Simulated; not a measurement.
MgAl$_{2}$O$_{4}$ (spinel, Fd-3m) at seven volumes, DFT-PBE with PAW potentials, atoms relaxed at each in a fixed cubic cell. One row is withheld.

| V (Å³/atom) | P (GPa) | gap on the k-mesh (eV) |
|---|---|---|
| 8.857 | 20.69 | 6.05 |
| 9.149 | 12.72 | 5.73 |
| 9.441 | 5.88 | 5.42 |
| 9.733 | 0.01 | 5.13 |
| 10.025 | ? | ? |
| 10.317 | -9.37 | 4.59 |
| 10.609 | -13.09 | 4.35 |

### Question
Fit the shown pressures and predict the withheld one.

### Answer
P = (3/2)B₀(x^(7/2) − x^(5/2))[1 + (3/4)(B′ − 4)(x − 1)] with x = (V₀/V)^(2/3). Least squares on the six rows gives V₀ = 9.734 Å³/atom, B₀ = 181 GPa, B′ = 4.05. At V = 10.025, x = 0.9806 and P = -5.02 GPa. The run itself gave -5.04 GPa.

### Question
Do the same for the gap.

### Answer
A parabola in y = ln(V/V₀) gives E_g = 5.13 + (-9.4)y + (4)y² eV; at y = 0.0295 that is 4.85 eV. The run gave 4.85 eV.

The cell was relaxed with PBE under the symmetry of its start.

Potentials: the later of the program's two PAW sets.
